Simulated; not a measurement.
The relaxed structure here is a generated cell of P2W: the first start was made by placing the elements on the sites of a structure type, and the end was not matched to a known phase here, so it may be hypothetical.

One stationary structure of P$_{2}$W. Space group I4₁/amd (No. 141). Method: PBEsol (plane waves to 420 eV, PAW, scalar-relativistic).

```xyz
6
Lattice="-2.4081 2.4081 3.7124 2.4081 -2.4081 3.7124 2.4081 2.4081 -3.7124" Properties=species:S:1:pos:R:3 pbc="T T T"
W      0.0000     0.0000     0.0000
W      0.0000     2.4081     1.8562
P      0.0000     0.0000     2.4748
P      2.4081     0.0000     3.0939
P      0.0000     0.0000     4.9501
P      2.4081     0.0000     0.6185
```

```json
{
 "volume_per_atom": "14.35 Å³",
 "band_gap": "no gap (metallic)",
 "Density of states at the Fermi level": "about 0.51 states/eV/atom (0.05 eV Fermi–Dirac broadening, 11×11×11 k-mesh)",
 "shortest_distances": "P–W 2.47 Å; P–P 2.48 Å; W–W 3.04 Å",
 "k-mesh": "11×11×11"
}
```

Band energies at high-symmetry points (eV from the Fermi level; labels of this space group; no spin-orbit coupling), from −5 eV up to 2.1 eV:

| point | energies |
|---|---|
| Γ | -4.51 -3.08 -2.18 -1.13 -1.13 -0.37 -0.37 0.60 1.08 1.22 |
| X | -4.59 -4.59 -4.14 -4.14 -2.06 -2.06 -1.47 -1.47 -0.70 -0.70 0.95 0.95 |
| P | -4.08 -4.08 -2.48 -2.48 -1.39 -1.39 -0.81 -0.81 0.25 0.25 |
| N | -4.89 -3.98 -3.18 -2.67 -2.40 -2.23 -1.28 -0.24 0.10 0.24 0.75 0.78 1.09 |
| M | -4.29 -4.29 -2.55 -2.55 -2.22 -2.22 -1.25 -1.25 -0.98 -0.98 0.55 0.55 1.42 1.42 |
| S | -4.40 -3.47 -3.19 -2.46 -2.36 -2.00 -1.91 -0.10 0.19 0.94 1.04 1.56 |
| S0 | -4.40 -3.47 -3.19 -2.46 -2.36 -2.00 -1.91 -0.10 0.19 0.94 1.04 1.56 |
| R | -4.98 -4.98 -3.35 -3.35 -2.77 -2.77 -2.01 -2.01 -0.26 -0.26 1.41 1.41 |

No spin polarisation in the result.

The run could not lose the symmetry of its start: the end is stationary, and may be a saddle point rather than a minimum.
